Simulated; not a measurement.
An input:

Input:
```yaml
crystal:
  lattice:
    - [3.376549726, 0.0, 0.0]
    - [-1.688274863, 2.9241778399, 0.0]
    - [0.0, 0.0, 6.6784657712]
  atoms:
    - { symbol: Ta, position: [0.0, 0.0, 0.0] }
    - { symbol: S, position: [0.3333333333, 0.6666666667, 0.229791906] }
    - { symbol: S, position: [0.6666666667, 0.3333333333, 0.770208094] }
kpoints:
  mp_grid: { grid: [14, 14, 6] }
  band_path:
    path:
      - [[0.0, 0.0, 0.0], [0.5, 0.0, 0.0], [0.3333333333, 0.3333333333, 0.0], [0.0, 0.0, 0.0], [0.0, 0.0, 0.5], [0.5, 0.0, 0.5], [0.3333333333, 0.3333333333, 0.5], [0.0, 0.0, 0.5]]  # Γ-M-K-Γ-A-L-H-A
      - [[0.5, 0.0, 0.5], [0.5, 0.0, 0.0]]  # L-M
      - [[0.3333333333, 0.3333333333, 0.5], [0.3333333333, 0.3333333333, 0.0]]  # H-K
    npoints: 12
basis: { xc_grid: 2 }
hamiltonian:
  xc: pbe
  pseudopotentials: { kind: paw }
scf:
  n_extra_bands: 8
  convergence: { dr2_threshold: 0.0000000001 }
  occupations: { method: gaussian, width: 0.05 }
checkpoint: { write: metal.run }
output:
  forces: true
  stress: true
  eigenvalues: true
  cutoff_correction: 700 eV
  dos:
    e_range: [-15.0, 12.0]
    de: 0.05
    nscf_kmesh: { grid: [21, 21, 10] }
    projected: { site_lists: { cell: [S, Ta] } }
```

**Question.** How many symmetry operations and irreducible k-points will the run report?

**Answer.** 12 operations, 128 of 1176 k-points.

**Question.** With a cutoff of 420 eV, how many plane waves at Γ?

**Answer.** 1295.

It took very roughly 30 core-seconds on shared server cores.

Space group P-3m1 (CdI2 type). The cell was relaxed with PBE under the symmetry of its start. The run is not spin-polarised. The volume lies well above that of the usual cell of this phase: another minimum, or an error of the functional. A crystal of weakly bound layers computed without a dispersion correction: the cell and the soft elastic constants depend strongly on that. With an odd number of electrons in the cell and no spin polarisation, the count alone makes it a metal. Scalar-relativistic: spin–orbit coupling is off unless named, which matters more the heavier the elements.

Potentials: the later of the program's two PAW sets.

The program is a plane-wave DFT code.
